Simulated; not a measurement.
# PH₂NF₂ — quadrupolar parameters

The cell is a structure deposited in the COD whose atoms were relaxed with PBE, the cell held.

```cif
data_PH2NF2
_symmetry_space_group_name_H-M 'P2_1/c'
_symmetry_Int_Tables_number 14
_cell_length_a 5.2125
_cell_length_b 12.8300
_cell_length_c 4.8960
_cell_angle_alpha 90.000
_cell_angle_beta 115.070
_cell_angle_gamma 90.000
loop_
_atom_site_label
_atom_site_type_symbol
_atom_site_symmetry_multiplicity
_atom_site_Wyckoff_symbol
_atom_site_fract_x
_atom_site_fract_y
_atom_site_fract_z
H1 H 4 e 0.7539 0.1330 0.3207
H5 H 4 e 0.5695 0.2275 0.4050
P P 4 e 0.2854 0.0876 0.1334
N N 4 e 0.5616 0.1678 0.2608
F17 F 4 e 0.1987 0.0826 0.4199
F21 F 4 e 0.0409 0.1720 0.9515
```

One atom of each set is listed.

All values are calculated (DFT, r2SCAN, plane waves and PAW, scalar-relativistic, 500 eV cutoff, Γ-centred 5×2×6 k-points, Fermi–Dirac smearing 0.02 eV), not measured.

Conventions: |V_zz| ≥ |V_yy| ≥ |V_xx|, η = (V_xx − V_yy)/V_zz, C_Q = eQV_zz/h.

2H: I = 1, Q = 2.858 mb; ¹⁴N: I = 1, Q = 20.44 mb. Quadrupole moments are those of Pyykkö's year-2017 table.

```tsv
site	atoms	first shell	V_zz (10²¹ V/m²)	η	C_Q (MHz)
H1	4	1 N at 1.02 Å; also 1 F at 2.25 Å	3.45	0.14	0.239
H5	4	1 N at 1.03 Å; also 1 N at 2.21 Å	3.11	0.14	0.215
P	4	2 F at 1.62–1.65 Å, 1 N at 1.66 Å	-18.34	0.28	–
N	4	2 H at 1.02–1.03 Å, 1 P at 1.66 Å	-7.22	0.08	-3.57
F17	4	1 P at 1.65 Å	16.29	0.13	–
F21	4	1 P at 1.62 Å	17.05	0.08	–
```

At H1 and H5 V_zz points along its bond to N (within 1°) in each case. At F17 and F21 V_zz points along its bond to P (within 1°) in each case. 

P, F have no stable isotope with a ground-state quadrupole moment in the table, so no C_Q is given.

The largest force is 0.7 eV/Å, so the atoms aren't at the calculated equilibrium and relaxing them would move these values. The entry's hydrogen positions were far off; the other atoms hardly move on relaxation.

The run took 2 min of wall time (2 min of CPU time) and 1.4 GiB at its peak, on 1 thread of Arm Neoverse V2 (aarch64; 8 cores open to the job, memory cap 3.0 GiB, no GPU), a shared host with a load of 0.4 a core.
